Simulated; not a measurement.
hypothetical CoSi$_{2}$ (space group P6/mmm)

Space group P6/mmm (No. 191); a = b = 4.164 Å, c = 2.500 Å, α = β = 90.00°, γ = 120.00°

```csv
atom,site,symmetry,x,y,z
Co,1a,6/mmm,0.0000,0.0000,0.0000
Si,2d,-6m2,0.3333,0.6667,0.5000
```

Equation-of-state scan: isotropic scaling of the cell above, V₀ being its volume. Symmetry pins the atoms to their sites.

These are PBE (plane waves to 420 eV, PAW, scalar-relativistic) values and carry that method's errors. k mesh 13×13×18 (Γ-centred), Fermi-Dirac smearing 0.05 eV. E stands for the smeared free energy. Compression counts positive. CoSi2 is run without spin polarisation. CoSi2 was placed on the given prototype; in this space group it isn't among the measured cells at hand, so it is a hypothetical phase, unless it forms under other conditions; the measured ambient cells at hand have space group No. 225. CoSi2 was relaxed with its symmetry unable to fall. ΔE is measured from the relaxed starting cell.

```json
[
 {"V/V₀": "0.900", "ΔE (eV/atom)": "…", "P (GPa)": "20.0"},
 {"V/V₀": "0.917", "ΔE (eV/atom)": "0.047", "P (GPa)": "15.8"},
 {"V/V₀": "0.933", "ΔE (eV/atom)": "0.029", "P (GPa)": "12.0"},
 {"V/V₀": "0.950", "ΔE (eV/atom)": "0.016", "P (GPa)": "8.6"},
 {"V/V₀": "0.967", "ΔE (eV/atom)": "0.007", "P (GPa)": "5.5"},
 {"V/V₀": "0.983", "ΔE (eV/atom)": "0.002", "P (GPa)": "2.6"},
 {"V/V₀": "1.000", "ΔE (eV/atom)": "0.000", "P (GPa)": "0.0"},
 {"V/V₀": "1.017", "ΔE (eV/atom)": "0.002", "P (GPa)": "-2.4"},
 {"V/V₀": "1.033", "ΔE (eV/atom)": "0.006", "P (GPa)": "-4.5"},
 {"V/V₀": "1.050", "ΔE (eV/atom)": "0.013", "P (GPa)": "-6.5"},
 {"V/V₀": "1.067", "ΔE (eV/atom)": "0.023", "P (GPa)": "-8.2"},
 {"V/V₀": "1.083", "ΔE (eV/atom)": "0.035", "P (GPa)": "-9.9"},
 {"V/V₀": "1.100", "ΔE (eV/atom)": "0.048", "P (GPa)": "…"}
]
```

**Question.** Some entries are withheld; supply them.

**Answer.** 
- 0.900, ΔE (eV/atom): 0.071
- 1.100, P (GPa): -11.3

(Under strain, the slope of the energy per volume gives the stress and its curvature an elastic modulus.)
